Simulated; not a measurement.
YN:
```yaml
crystal:
  lattice:
    - [0.00000, 2.44795, 2.44795]
    - [2.44795, 0.00000, 2.44795]
    - [2.44795, 2.44795, 0.00000]
  atoms:
    - { symbol: Y, position: [0.00000, 0.00000, 0.00000] }
    - { symbol: N, position: [0.50000, 0.50000, 0.50000] }
```

Relaxed with r²SCAN. Special points in fractions of this cell's reciprocal vectors: Γ (0.000, 0.000, 0.000); X (0.500, 0.000, 0.500); U (0.625, 0.250, 0.625); K (0.375, 0.375, 0.750); L (0.500, 0.500, 0.500); W (0.500, 0.250, 0.750).

Problem. List the band energies nearest the valence-band maximum at these points for r²SCAN in a plane-wave PAW code.

Solution. In eV from the valence-band maximum; about four levels below and three above (degenerate sets whole), none deeper than 8.9 eV; points with the same levels are listed once.

```csv
k,below,above
Γ,0.00 0.00 0.00,3.55 3.55 3.55
X,-1.53 -0.40 -0.40,0.58 7.30 7.73
U,-2.17 -1.60 -1.34,2.85 6.77 7.49
L,-4.05 -2.29 -2.29,6.21 6.84 6.84
W,-2.18 -1.53 -1.53,4.44 4.44 7.77
```

Space group Fm-3m (rock salt). Symmetry was held in the r²SCAN relaxation. No spin polarisation was allowed. Spin–orbit coupling is left out wherever it is not named.

Potentials: the earlier of the program's two PAW sets.
